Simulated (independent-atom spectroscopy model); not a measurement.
## Core-loss edges of CaB₂H₈

Material: CaB₂H₈, density 1.067 g/cm³ (from a DFT-relaxed cell). Simulated for a thin specimen: atoms × partial cross section (first Born approximation, Dirac-Hartree-Slater continuum), single scattering, no white lines or giant resonances. Listed are K, p, d and f edges from 35 to 3200 eV; where a pair is split by more than 0.35 of the window only the lower edge is given, and overlap of windows is ignored.

Input settings:

```yaml
task: "eels"
elements: ["Ca", "B", "H"]
counts: [1, 2, 8]
density: 1.067   # g/cm^3
beam_energy: 300   # keV
collection_angle: 10   # mrad
window: 50   # eV
```

Conditions: 300 keV beam, collection semi-angle 10 mrad, window 50 eV.

```
edge (eV)  assignment  relative intensity  cross section (b)
      188         B K               100.0               6350
      346     Ca L2,3                49.3               6260
```

No peak is listed for H: its lines are not excited, lie outside the range or fall under the cut.
